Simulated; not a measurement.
CaNbO$_{2}$F in space group P4/mmm (No. 123; Ca on 1d, Nb on 1a, O on 2f, F on 1b) at seven volumes, PBEsol (plane waves, PAW), shape and atoms relaxed at each. One row is withheld.

```csv
V (Å³/atom),P (GPa)
12.216,16.73
12.619,10.22
13.022,?
13.424,0.00
13.827,-3.93
14.230,-7.10
14.633,-9.69
```

**Question.** Fit the shown pressures and predict the withheld one.

**Answer.** Third-order Birch–Murnaghan: P = (3/2)B₀(x^(7/2) − x^(5/2))[1 + (3/4)(B′ − 4)(x − 1)] with x = (V₀/V)^(2/3). Least squares on the six rows gives V₀ = 13.423 Å³/atom, B₀ = 140.3 GPa, B′ = 5.05. At V = 13.022, x = 1.0204 and P = 4.59 GPa. The run itself gave 4.69 GPa.

The start of the workflow was typed in or built on a structure type; neither database checked (COD, Materials Project) lists it. Its standing as an ambient phase is unchecked. The cell was relaxed with PBEsol under the symmetry of its start. At this level the phase is dynamically unstable (imaginary phonons). The workflow began spin-polarised and lost its moments. The cell computed holds one magnetic atom, so no antiferromagnetic order was within reach.

Potentials: the earlier of the program's two PAW sets. The files were generated under PBE; for other functionals the program regenerates the frozen cores, and for LDA and PBEsol the local potential too.
